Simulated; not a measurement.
## YSe single point

Input file of the program:

```yaml
crystal:
  lattice:
    - [0.0, 2.918007, 2.918007]
    - [2.918007, 0.0, 2.918007]
    - [2.918007, 2.918007, 0.0]
  atoms:
    - { symbol: "Y", position: [0.0, 0.0, 0.0] }
    - { symbol: Se, position: [0.5, 0.5, 0.5] }
  symmetry: { tolerance: 0.0003 }
kpoints:
  mp_grid: { grid: [10, 10, 10], shift: [0, 0, 0] }
  band_path:
    path:
      - [0.0, 0.0, 0.0]
      - [0.5, 0.0, 0.5]
      - [0.625, 0.25, 0.625]
      - [0.375, 0.375, 0.75]
      - [0.0, 0.0, 0.0]
      - [0.5, 0.5, 0.5]
      - [0.5, 0.25, 0.75]
      - [0.5, 0.0, 0.5]
    npoints: 8
magnetization:
  spin_polarized: false
scf:
  occupations: { method: fermi_dirac, width: 0.045 }
  lower_state_search: "off"
  max_iter: 200
hamiltonian:
  pseudopotentials: { kind: paw }
  xc: pbe
basis:
  ecutwfc: 420
  fft_grid_basis: typed
output:
  forces: true
  stress: true
  eigenvalues: true
  bader: true
  populations: true
  elf: true
  write_potential: true
  volumetric_format: npy
  dos:
    e_range: [-12, 8]
    de: 0.05
    projected: { site_lists: { Se: [Se], "Y": ["Y"] } }
checkpoint:
  read: saved_state
```

The run starts from an earlier solution of this cell. 

Parts of the output:

```
SCF iter   1: F=—  Δρ=5.10e-4  dr2=8.38e-5
SCF iter   2: F=—  Δρ=3.12e-4  dr2=3.75e-5
SCF iter   3: F=—  Δρ=6.36e-5  dr2=2.90e-6
SCF iter   4: F=—  Δρ=3.05e-5  dr2=6.47e-7
SCF iter   5: F=-9321.2932 eV  Δρ=8.13e-6  dr2=2.52e-8
Free energy (F): -9321.2932 eV
Harris-Foulkes:  -9321.2932 eV  (|F-HF|=1.43e-8)
Internal energy: -9321.2848 eV  (E = F + TS)
E sigma→0 (E₀):  -9321.2890 eV
Entropy (-TS):   -0.0084 eV (-4.222 meV/atom)
Fermi energy:    12.1709 eV
--- Stress (GPa, compression-positive) ---
       -2.4660       0.0000       0.0000
        0.0000      -2.4660       0.0000
        0.0000       0.0000      -2.4660
  P = ⅓ Tr σ = -2.4660 GPa (-24.660 kbar)
--- Löwdin populations: 2 sites ---
  site symbol       q [e]
     0      Y     10.6276
     1     Se     16.3015
  spilling = 0.0026 (of n_electrons = 27.0000)
```

Origin: a known structure type with other elements, at an estimated volume, so it need not be a known compound. 

Time and hardware: the run behind this (2 atoms in its input) took 15 s (wall time) on one thread (processor not recorded). The program was a development build.
